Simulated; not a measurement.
ScPt3 (Cu3Au type), energy over volume and axial ratio

ScPt3 (Cu3Au type), conventional cell a = 4.006 Å, b = 4.006 Å, c = 4.006 Å, α = 90.00°, β = 90.00°, γ = 90.00°. The calculation uses the primitive cell of 4 atoms, to which meshes and values per cell refer.

Grid over V/V₀ and (c/a)/(c/a)₀, subscript 0 meaning the relaxed cell; the conventional c axis lies along z; no internal relaxation.

These are PBE (plane waves to 420 eV, PAW, scalar-relativistic) values and carry that method's errors. k mesh 12×12×12 (Γ-centred), Fermi-Dirac smearing 0.05 eV. Energies are smeared free energies. Stress and pressure are positive under compression. With partly filled bands, the response to shear is sensitive to the k mesh, so small differences along c/a are uncertain. ScPt3 is run without spin polarisation. ScPt3 was relaxed with its symmetry unable to fall. Spin-orbit coupling is left out, though Pt is heavy. The zero of ΔE is the relaxed starting cell.

ΔE (meV/atom), with V/V₀ across and (c/a)/(c/a)₀ down:

```csv
(c/a)/(c/a)₀ \ V/V₀,0.920,0.947,0.973,1.000,1.027,1.053,1.080
0.920,110,64,37,28,33,50,77
0.947,91,46,21,13,19,37,65
0.973,80,35,11,3,10,28,57
1.000,76,32,7,0,7,26,55
1.027,80,36,11,3,10,28,57
1.053,92,47,22,13,19,37,65
1.080,112,66,39,29,34,51,78
```

σzz − σxx (GPa), with V/V₀ across and (c/a)/(c/a)₀ down:

```
(c/a)/(c/a)₀ \ V/V₀  0.920  0.947  0.973  1.000  1.027  1.053  1.080
-------------------  -----  -----  -----  -----  -----  -----  -----
0.920                 12.5   11.3   10.3    9.4    8.6    7.8    7.2
0.947                  8.8    8.0    7.2    6.6    6.0    5.4    5.0
0.973                  4.7    4.3    3.9    3.5    3.2    2.9    2.6
1.000                  0.0    0.0    0.0    0.0    0.0    0.0    0.0
1.027                 -5.1   -4.6   -4.2   -3.8   -3.5   -3.1   -2.8
1.053                -10.4   -9.4   -8.5   -7.7   -7.0   -6.4   -5.8
1.080                -15.9  -14.4  -13.0  -11.8  -10.7   -9.7   -8.8
```

Key numbers:

- Shear modulus C′ = (C11 − C12)/2 (fit, atoms clamped): 68 GPa
- Lowest place on the grid: V/V₀ = 1.000, (c/a)/(c/a)₀ = 1.000 (0 meV/atom)
- Highest place on the grid: V/V₀ = 0.920, (c/a)/(c/a)₀ = 1.080 (112 meV/atom)

(A scan under strain: stresses follow from slopes of the energy per volume, elastic moduli from its curvatures.)
